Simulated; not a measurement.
# Migration of Ir in ZrSi

The calculation used DFT PBE, scalar-relativistic, plane waves, PAW. Settings: 420 eV cutoff, 3×3×3 k-mesh, Gaussian smearing of 0.10 eV, no spin polarisation.

In a supercell of 24 host sites, Ir trades places with a neighbouring Zr vacancy, moving 3.47 Å between the relaxed ends. Climbing-image nudged elastic band at fixed cell with images 0 (start) to 6 (end), the path measured over all atoms, converged to 0.05 eV/Å; the order of the saddle wasn't checked, and the small cell leaves errors of about a tenth of an eV.

Spin-orbit coupling is left out, which matters for the bands and energies of heavy elements.

Start:

```
CELL_PARAMETERS angstrom
5.65731 -4.98073 0.00000
-5.65731 -4.98073 0.00000
0.00000 0.00000 -7.54019
ATOMIC_POSITIONS crystal
Ir 0.35837 0.33768 0.09418
Zr 0.35379 0.35663 0.62693
Zr 0.02338 0.69515 0.12593
Zr 0.02433 0.68743 0.63214
Zr 0.69395 0.02306 0.12535
Zr 0.68594 0.02584 0.62109
Zr 0.64099 0.64092 0.37439
Zr 0.64355 0.64540 0.87443
Zr 0.31072 0.97173 0.87758
Zr 0.97132 0.31302 0.37501
Zr 0.97438 0.31184 0.88158
Si 0.10279 0.08487 0.13585
Si 0.08589 0.07701 0.62078
Si 0.74615 0.41709 0.12606
Si 0.74110 0.40963 0.62476
Si 0.40824 0.76720 0.14128
Si 0.40108 0.74635 0.62028
Si 0.92512 0.92037 0.37584
Si 0.92384 0.92863 0.87632
Si 0.56631 0.25315 0.36398
Si 0.58130 0.25221 0.87857
Si 0.25911 0.57480 0.36485
Si 0.26656 0.58151 0.88783
```

Atom 1 jumps to (1.769, -1.514, -3.060) Å.

(1) Give the energy along the band and the structure at its top.

## Answers

(1)
```
image path (Å) E − E(0) (eV) Ir x (Å) Ir y (Å) Ir z (Å) force on Ir (eV/Å)
    0      0.00          0.000     0.117    -3.467    -0.710                0.01
    1      0.67          0.084     0.291    -3.310    -1.267                0.39
    2      1.33          0.779     0.557    -2.897    -1.598                1.53
    3      2.00          1.706     0.943    -2.490    -1.885                0.00
    4      2.66          0.778     1.329    -2.083    -2.172                1.53
    5      3.33          0.084     1.595    -1.671    -2.503                0.39
    6      3.99          0.000     1.769    -1.514    -3.060                0.01
```

Barrier 1.71 eV. Image 3:
```
CELL_PARAMETERS angstrom
5.65731 -4.98073 0.00000
-5.65731 -4.98073 0.00000
0.00000 0.00000 -7.54019
ATOMIC_POSITIONS crystal
Ir 0.33334 0.16666 0.24998
Zr 0.36108 0.35695 0.62172
Zr 0.02372 0.69295 0.12314
Zr 0.02557 0.68516 0.62569
Zr 0.68746 0.02445 0.13019
Zr 0.68580 0.02535 0.62868
Zr 0.64295 0.64038 0.37686
Zr 0.64109 0.64817 0.87431
Zr 0.30559 0.97638 0.87828
Zr 0.97921 0.30888 0.36981
Zr 0.98086 0.30798 0.87132
Si 0.05976 0.06595 0.12380
Si 0.10293 0.06957 0.60383
Si 0.75367 0.42328 0.12025
Si 0.74595 0.40846 0.63249
Si 0.40503 0.76303 0.13852
Si 0.39832 0.75068 0.61819
Si 0.91300 0.91006 0.37976
Si 0.92072 0.92488 0.86751
Si 0.60690 0.26738 0.37620
Si 0.56374 0.26377 0.89617
Si 0.26163 0.57030 0.36148
Si 0.26835 0.58265 0.88181
```

Cost: 1 run of about 51 core-minutes, on Arm Neoverse V1 (shared hosts).